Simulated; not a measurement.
AlNi (CsCl type), relaxed and computed with several functionals (plane waves, PAW).

```csv
functional,a (Å),ΔH_f (eV/atom),B₀ by P(V) fit (GPa)
LDA,2.832,-0.71,186
PBEsol,2.862,-0.67,173
PBE,2.893,-0.65,159
r²SCAN,___,___,___
```

Complete the blanks.


- r²SCAN, a (Å): 2.863
- r²SCAN, ΔH_f (eV/atom): -0.68
- r²SCAN, B₀ by P(V) fit (GPa): 177

All cells were relaxed under the symmetry of their starts (and spin orders); stability against distortions was not tested throughout. Rows with no word on spin ran without spin polarisation.

Potentials: the earlier of the program's two PAW sets. The files were generated under PBE; for other functionals the program regenerates the frozen cores, and for LDA and PBEsol the local potential too.

The program is a plane-wave DFT code.

Formation energies count from the lowest solids of the elements computed at the same level, not from gases.
